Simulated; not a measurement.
The relaxed structure here is a generated cell of Sn: the first start was made by placing the elements on the sites of a structure type, and the end was not matched to a known phase here, so it may be hypothetical. Known forms of Sn include space group No. 141, 227.

The end point of a relaxation of Sn. Computed with PBEsol (plane waves to 420 eV, PAW, scalar-relativistic).

```cif
data_Sn
_chemical_formula_sum 'Sn1'
_space_group_name_H-M_alt 'P 1'
_space_group_IT_number 1
_cell_length_a 3.25720
_cell_length_b 3.25720
_cell_length_c 3.25720
_cell_angle_alpha 105.975
_cell_angle_beta 105.975
_cell_angle_gamma 116.716
loop_
_space_group_symop_operation_xyz
  'x, y, z'
loop_
_atom_site_label
_atom_site_type_symbol
_atom_site_fract_x
_atom_site_fract_y
_atom_site_fract_z
_atom_site_occupancy
Sn1 Sn 0.00000 0.00000 0.00000 1
```

Task: Find the space group and the Wyckoff positions (tolerance 0.01 Å).

Result: Space group I4/mmm (No. 139); a = 3.9216 Å, b = 3.9216 Å, c = 3.4175 Å, α = 90.00°, β = 90.00°, γ = 90.00°

| atom | site | symmetry | x | y | z |
|---|---|---|---|---|---|
| Sn | 2a | 4/mmm | 0.0000 | 0.0000 | 0.0000 |

This is the AFLOW prototype A_tI2_139_a (A_a).

Task: Give the shortest distances between elements (the closest pairs, up to four, under 3.6 Å).

Result: Sn–Sn 3.26 Å.

- Volume per atom: 26.28 Å³
- Density: 7.50 g/cm³
- Band gap: no gap (metallic)
- Density of states at the Fermi level: about 0.62 states/eV/atom (0.05 eV Fermi–Dirac broadening, 18×18×18 k-mesh)

No spin polarisation in the result.

The run could not lose the symmetry of its start: the end is stationary, and may be a saddle point rather than a minimum.
